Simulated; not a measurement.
Task: Monolayer Mo2CO2 (M2XT2 MXene (hcp sites)-type, P-3m1 in the vacuum cell, 5 atoms) is relaxed with plane-wave PAW PBE. What in-plane lattice and thickness result?

Result: a = 2.877 Å; 5.18 Å between the outermost nuclei.

Electronic character: metallic. Work function: 7.34 eV. Gap with spin–orbit coupling: none. Highest zone-centre frequency: 22.38 THz. Dynamical stability at Γ: no clearly imaginary mode.

The layer was typed in or built on a layer type; whether it exists free-standing was not checked. Symmetry was held in the PBE relaxation. The run is not spin-polarised. No Hubbard U is applied. As this level gives no gap, phonon frequencies hold no LO–TO term and depend on the k-mesh and smearing (Fermi–Dirac, 0.1 eV here). Spin–orbit coupling is left out wherever it is not named.

Potentials: the later of the program's two PAW sets.
